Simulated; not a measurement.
Task: Each is relaxed and computed with an electronic-structure code at the PBE level (PAW). Which is the only one with a gap?
A. BAs, rock salt
B. ZrGe, rock salt
C. KCl, rock salt
D. HfB, rock salt

Result: C, KCl, rock salt. KCl: gap 5.05 eV (direct); ZrGe: metal; HfB: metal; BAs: metal. Constructed cells (a structure type filled with these elements, in neither database checked): ZrGe, rock salt. Typed or built starts, not in the databases checked: BAs, rock salt. Not the usual ambient phase: BAs, rock salt. Standing as an ambient phase not checked: HfB, rock salt. All cells were relaxed under the symmetry of their starts (and spin orders); stability against distortions was not tested throughout. Rows with no word on spin ran without spin polarisation. Spin–orbit coupling is left out wherever it is not named.

Potentials: the later of the program's two PAW sets.
